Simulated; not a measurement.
SnS (rock salt)

```
SnS
1.0
    0.00000     2.87189     2.87189
    2.87189     0.00000     2.87189
    2.87189     2.87189     0.00000
Sn S
1 1
Cartesian
  2.87189   2.87189   2.87189
  0.00000   0.00000   0.00000
```

These are PBEsol (plane waves to 420 eV, PAW, scalar-relativistic) values and carry that method's errors. DFPT wavenumbers on a 14×14×14 k mesh, in cm⁻¹; i marks imaginary ones, q is in fractions of the reciprocal vectors of the cell shown, and the three acoustic modes at Γ are left out. The non-analytic (LO-TO) term is not included, so polar modes at Γ have their transverse values. The program warned that its band solver left a few bands short of their tolerance. SnS was relaxed with its symmetry unable to fall. The relaxation of SnS began in P3_121 and ended in this group. This is one of several known forms of SnS; the measured ambient cells at hand have space group No. 62.

**Question.** Does any mode at Γ, L = (0.5, 0.0, 0.0), X = (0.5, 0.5, 0.0) come out imaginary?

**Answer.** Unstable at this level: the lowest mode is 48i cm⁻¹ at X = (0.5, 0.5, 0.0).

**Question.** List the wavenumbers at Γ, L = (0.5, 0.0, 0.0), X = (0.5, 0.5, 0.0), with degeneracies.

**Answer.** 
```
q                             wavenumbers (cm⁻¹)
-------------------  ---------------------------
Γ                                        32 (×3)
L = (0.5, 0.0, 0.0)  71 (×2), 142, 199 (×2), 221
X = (0.5, 0.5, 0.0)    48i, 45 (×2), 70 (×2), 97
```
